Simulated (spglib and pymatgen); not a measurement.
This cell was written in a non-standard basis with a shifted origin.

```
CELL_PARAMETERS angstrom
      3.64678     0.00000     0.00000
     -1.82339     7.29594     3.64861
     -3.64678     0.00000     3.64861
ATOMIC_POSITIONS crystal
  Hf 0.75387 0.10487 0.43485
  Hf 0.04239 0.52783 0.51189
  Si 0.70096 0.21069 0.82903
  Si 0.39792 0.81677 0.72295
  Si 0.39834 0.81593 0.22379
  Si 0.09530 0.42201 0.11771
```

### Question
Find the space group, the conventional cell and the occupied Wyckoff positions.

### Answer
Orthorhombic, point group mmm, Pearson symbol oS12; the primitive cell holds 6 atoms. Sites, in one of the equivalent choices of origin:

Space group Cmcm (No. 63); a = 3.6468 Å, b = 14.5919 Å, c = 3.6486 Å, α = β = γ = 90.00°

```csv
atom,site,symmetry,x,y,z
Hf,4c,m2m,0.0000,0.1057,0.2500
Si,4c,m2m,0.0000,0.2502,0.7500
Si,4c,m2m,0.0000,0.4472,0.2500
```

The structure is the DFT-relaxed one (GGA, GGA+U or r2SCAN) of Materials Project entry mp-1069. Worked out with spglib and pymatgen to 0.01 Å.
